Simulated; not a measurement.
According to DFT-PBEsol with PAW potentials, Ga2PN in the trigonal phase (P3m1; Ga on 1a, Ga on 1c, P on 1a, N on 1c) relaxes to a = 3.503 Å, c = 5.844 Å. P has 4 nearest neighbours from 2.25 Å (tetrahedral); N has 4 nearest neighbours from 1.96 Å (tetrahedral). Its formation energy from the elements is -0.22 eV/atom, with no fitted shifts.

Electronic character: metallic (no gap). Gap from PBEsol with spin–orbit coupling: none (metallic).

An equation-of-state fit gives a bulk modulus of 111 GPa. The highest mode at Γ lies at 69.8 meV.

The start of the workflow was typed in or built on a structure type; neither database checked (COD, Materials Project) lists it. Its standing as an ambient phase is unchecked. Symmetry was held in the PBEsol relaxation; its stability against distortions is not shown here. The references are the lowest solids computed at this level, not always the standard phases (solids in place of the gases). Scalar-relativistic: spin–orbit coupling is off unless named, which matters more the heavier the elements.

Potentials: the earlier of the program's two PAW sets. The files were generated under PBE; for other functionals the program regenerates the frozen cores, and for LDA and PBEsol the local potential too.
